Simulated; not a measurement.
Input:

Input:
```yaml
crystal:
  lattice:
    - [-2.1062042615, 2.1062042615, 4.9918075829]
    - [2.1062042615, -2.1062042615, 4.9918075829]
    - [2.1062042615, 2.1062042615, -4.9918075829]
  atoms:
    - { symbol: Ce, position: [0.9970211493, 0.9970211493, 0.0] }
    - { symbol: Si, position: [0.4234709169, 0.4234709169, 0.0] }
    - { symbol: Si, position: [0.2653938808, 0.7653938808, 0.5] }
    - { symbol: Si, position: [0.7653938808, 0.2653938808, 0.5] }
    - { symbol: Os, position: [0.6577201723, 0.6577201723, 0.0] }
kpoints:
  mp_grid: { grid: [14, 14, 14] }
hamiltonian:
  xc: r2scan
  pseudopotentials: { kind: paw }
magnetization: { spin_polarized: true }
scf:
  occupations: { method: gaussian, width: 0.05 }
relax:
  f_tol: 0.01
  max_steps: 60
  cell: { stress_tol: 0.015 }
output: { eigenvalues: true, populations: true }
```

Output (shortened):

```
Ce: projections on atomic orbitals take those of the free atom [Kr 4d10] 4f1 5s2 5p6 5d1 6s2, of charge +0.00 (hamiltonian.pseudopotentials.projection_atoms) …
Pseudopotential: Ce, paw, valence charge 12
Pseudopotential: Si, paw, valence charge 4
Pseudopotential: Os, paw, valence charge 16
Functional definition: r2SCAN
Crystal: 5 atoms, lattice volume = 88.577 Å³
Basis set: ecut = 500 eV, 2259 PW (Γ), exchange–correlation on 180×180×180 points (64 copies of the dense FFT grid, shifted against one another)
Bands: 30, of which v1, the nominal top of the filled ones, is band 20 counted from 1 (19 counted from 0)
Symmetry: 8 space group operations
Space group: I4mm (ITA 107), of the structure as read, at distance tolerance 4.5e-5 Å
k-points: 244 of 2744 (time reversal used)
Mixer restart at iter 1: flushing history
spin=Collinear: Kerker preconditioning applied to the charge; magnetization (m = ρ↑ − ρ↓) channel mixes plain (no charge-response kernel on spin).
Mixer restart at iter 5: flushing history
Mixer restart at iter 17: flushing history
Mixer restart at iter 18: flushing history
Mixer restart at iter 19: flushing history
SCF 1 converged in 29 iterations: F = -19907.910220 eV  dr2 = 2.91e-9
relax step   1: F+E_penalty+E_count = -19907.91021983 eV  Δ(F+E_penalty+E_count) = +0.000e0 eV  max|allowed force component| = 1.715e-2 eV/Å  Δτ_max = 0.0000 Å  P = -0.073 GPa  Ω = 88.577 Å³  (29 SCF iters, dr2 threshold 1.00e-7 eV, accepted)
Crystal: 5 atoms, lattice volume = 88.515 Å³
… this step starts from the density that it was given
spin=Collinear: Kerker preconditioning applied to the charge; magnetization (m = ρ↑ − ρ↓) channel mixes plain (no charge-response kernel on spin).
SCF 2 converged in 12 iterations: F = -19907.910259 eV  dr2 = 5.82e-9
relax step   2: F+E_penalty+E_count = -19907.91025889 eV  Δ(F+E_penalty+E_count) = -3.906e-5 eV  max|allowed force component| = 1.649e-2 eV/Å  Δτ_max = 0.0043 Å  P = +0.019 GPa  Ω = 88.515 Å³  energy of the carried Pulay correction = +1.334e-5 eV  (12 SCF …
Crystal: 5 atoms, lattice volume = 88.519 Å³
spin=Collinear: Kerker preconditioning applied to the charge; magnetization (m = ρ↑ − ρ↓) channel mixes plain (no charge-response kernel on spin).
SCF 3 converged in 10 iterations: F = -19907.910277 eV  dr2 = 1.16e-8
relax step   3: F+E_penalty+E_count = -19907.91027696 eV  Δ(F+E_penalty+E_count) = -1.807e-5 eV  max|allowed force component| = 2.770e-3 eV/Å  Δτ_max = 0.0020 Å  P = +0.008 GPa  Ω = 88.519 Å³  energy of the carried Pulay correction = +1.252e-5 eV  (10 SCF …
Crystal: 5 atoms, lattice volume = 88.527 Å³
spin=Collinear: Kerker preconditioning applied to the charge; magnetization (m = ρ↑ − ρ↓) channel mixes plain (no charge-response kernel on spin).
SCF 4 converged in 9 iterations: F = -19907.910276 eV  dr2 = 3.86e-10
relax step   4: F+E_penalty+E_count = -19907.91027638 eV  Δ(F+E_penalty+E_count) = +5.769e-7 eV  max|allowed force component| = 4.613e-4 eV/Å  Δτ_max = 0.0002 Å  P = -0.001 GPa  Ω = 88.527 Å³  energy of the carried Pulay correction = +1.069e-5 eV  (9 SCF …
Crystal: 5 atoms, lattice volume = 88.527 Å³
spin=Collinear: Kerker preconditioning applied to the charge; magnetization (m = ρ↑ − ρ↓) channel mixes plain (no charge-response kernel on spin).
SCF 5 converged in 18 iterations: F = -19907.910266 eV  dr2 = 2.83e-12
relax step   5: F+E_penalty+E_count = -19907.91026591 eV  Δ(F+E_penalty+E_count) = +1.047e-5 eV  max|allowed force component| = 4.523e-4 eV/Å  Δτ_max = 0.0000 Å  P = -0.001 GPa  Ω = 88.527 Å³  stress off target by 1.87e-3 GPa  SCF on the basis re-selected at …
the relaxation's final electronic state is not compared with the one that a single-point calculation of its input finds at the relaxed geometry …
SCF converged after 18 iterations
Stability not checked (another_mixer)
Magnetization: -0.6650 μB (19.6675 up, 20.3325 down)
Absolute magnetization: 0.8288 μB (∫|ρ↑−ρ↓|, with the PAW one-centre terms)
Spin contamination: 0.0743 ħ² per cell (⟨S²⟩ above its minimum at these occupations)
Per-site moments (μB) at R_I (Å): [(-0.6690043703120443, 1.2646461984131574), (0.0023419023201842757, 0.9645317405717241), (0.00404950655860397, 0.9752764131597771), (0.004049506558603815, 0.9752764131597771), (0.04363290868512251, 0.9645317405717241)]
Free energy (F): -19907.910266 eV
Harris-Foulkes:  -19907.910266 eV  (|F-HF|=0.00e0)
Internal energy: -19907.906502 eV  (E = F + TS)
E sigma→0 (E₀):  -19907.908384 eV
Entropy (-TS):   -0.003764 eV (-0.753 meV/atom)
Fermi energy:    13.682016 eV
--- Per-component energies (eV) ---
  E_band       = -186.645095
  E_kinetic    = 1065.029904
  E_local      = -2117.568757  (includes V_loc(G=0)·N_el)
  E_nonlocal   = 25.485552
  E_hartree    = 863.651776
  E_xc         = -631.938577
  E_vxc        = -749.311036  (∫ρ·V_xc dr)
  E_paw        = -16092.759920  (= ΣΔE_a)
  E_vpaw       = -177.458550  (= ΣTr[D̂ρ^β])
  E_aug_tail   = -0.000120  (compensation charges beyond the density's cutoff)
  E_vtau       = 39.874351  (kinetic-family band-sum trace: ∫τ·v_τ [+ j·A + Jᵃ·Aᵃ] dr)
  E_ewald      = -3019.274427
  E_core_change = -0.531935  (= ΣΔE_core)
  E_smearing   = -0.003764  (= −TS)
  E_closure    =  0.000000  (closes the sum)
  Σ components = -19907.910266   (vs F -19907.910266, Δ=0.00e0)
--- Forces (eV/Å), atoms counted from 1 ---
  atom   1  Ce     0.00000000     0.00000000    -0.00011198
  atom   2  Si     0.00000000     0.00000000     0.00045179
  atom   3  Si     0.00000000     0.00000000    -0.00004831
  atom   4  Si     0.00000000     0.00000000    -0.00004831
  atom   5  Os     0.00000000     0.00000000    -0.00024598
  max |Σ_I F_I| component: 2.78e-6 eV/Å
--- Stress (GPa, compression-positive) ---
       -0.001871       0.000000       0.000000
        0.000000      -0.001871       0.000000
        0.000000       0.000000       0.000335
  P = ⅓ Tr σ = -0.0011 GPa (-0.011 kbar)
--- Band table (eV; the first three rows and the last of 488) ---
  k-point 0 ↑: bands = ["-73.6599", "-32.5914", "-32.5790", "-32.5790", "-21.6989", "-4.3003", "-4.1133", "-4.1133", "1.3785", "6.6999", "7.1958", "8.6463", "8.6463", "9.4447", "10.5065", "11.4072", "11.4367", "12.8491", "12.8491", "13.7123", "13.7123", …
  k-point 1 ↑: bands = ["-73.6599", "-32.5913", "-32.5792", "-32.5792", "-21.6972", "-4.2968", "-4.1353", "-4.1270", "1.4877", "6.7217", "6.9597", "8.4117", "8.7735", "9.6776", "10.7456", "11.3021", "11.3856", "12.8725", "12.9809", "13.2864", "13.7014", …
  k-point 2 ↑: bands = ["-73.6599", "-32.5911", "-32.5799", "-32.5799", "-21.6926", "-4.2900", "-4.1879", "-4.1652", "1.7971", "6.4808", "6.7376", "8.1302", "9.0277", "9.9105", "11.0045", "11.2736", "11.2860", "12.4664", "12.9202", "13.2639", "13.7310", …
  k-point 243 ↓: bands = ["-73.6287", "-32.5516", "-32.5331", "-32.5331", "-22.0523", "-4.7088", "-4.3822", "-4.3822", "2.3213", "5.0047", "6.8977", "9.0644", "9.0644", "9.1513", "11.5222", "11.5670", "11.5670", "11.7071", "13.6705", "13.7381", "14.0546", …
--- Relaxed structure (4 steps of the walk, 4 accepted, 1 SCFs on fresh bases) ---
  F+E_penalty+E_count = -19907.91026591 eV   max|allowed force component| = 4.523e-4 eV/Å   (the final SCF, on the basis selected at the relaxed cell)
  cell:  # Å, volume = 88.5272 Å³
    - [-2.1053260342201496, 2.1053260342201496, 4.993191729014282]
    - [2.1053260342201496, -2.1053260342201496, 4.993191729014282]
    - [2.1053260342201496, 2.1053260342201496, -4.993191729014282]
  atoms:
    - { symbol: Ce, position: [0.9967800339063857, 0.9967800339063857, 0.0] }
    - { symbol: Si, position: [0.4235784301823215, 0.4235784301823215, 0.0] }
    - { symbol: Si, position: [0.26545920260620093, 0.765459202606201, 0.5000000000000001] }
    - { symbol: Si, position: [0.765459202606201, 0.26545920260620093, 0.5000000000000001] }
    - { symbol: Os, position: [0.6577231307988911, 0.6577231307988911, 0.0] }
--- Löwdin populations: 5 sites ---
  site symbol       q [e]    m [muB]
     0     Ce     11.8862    -0.7327
     1     Si      4.0669     0.0082
     2     Si      3.9368     0.0042
     3     Si      3.9368     0.0042
     4     Os     15.8278     0.0575
  spilling = 0.008639 (of n_electrons = 40.000000)
```

Cost: roughly 30 core-minutes on shared cores.

The first step of the workflow began from a Materials Project structure, measured or hypothetical; the Crystallography Open Database copy checked does not list it. Its standing as an ambient phase is unchecked. Symmetry was held in the r²SCAN relaxation; whether a distortion lowers the energy is not shown. The run started spin-polarised, from site moments left out of the input above, and ended ferromagnetic, the only order run, not a proven ground state. Caveat: open 4f shells can settle in a state that is not the lowest. No Hubbard U is applied. Spin–orbit coupling is left out wherever it is not named.

Potentials: the later of the program's two PAW sets.

The program is a plane-wave DFT code.
